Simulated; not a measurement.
With plane-wave PAW r²SCAN, YTiGe in the tetragonal phase (P4/nmm; Y on 2c, Ti on 2a, Ge on 2c) relaxes to a = 4.042 Å, c = 7.739 Å. Against the elements it lies at -0.83 eV/atom, with no fitted shifts.

Electronic character: metallic (no gap). The magnetic state found is ferrimagnetic. The net moment is 0.15 μB per atom.

The first step of the workflow began from a Materials Project structure, measured or hypothetical; the Crystallography Open Database files this formula in space group No. 129, but the cells were not matched. Whether it is the stable phase at ambient conditions was not checked. Symmetry was held in the r²SCAN relaxation, as lowered by the spin order; its stability against distortions is not shown here. The final state is ferrimagnetic, chosen from 2 collinear starts compared on coarse meshes (ties went to the first, and starts can fall back to one state), not a proven ground state. Other orbital occupations within this spin state were not tried. The references are the lowest solids computed at this level, not always the standard phases. Spin–orbit coupling is left out wherever it is not named.

Potentials: the later of the program's two PAW sets.
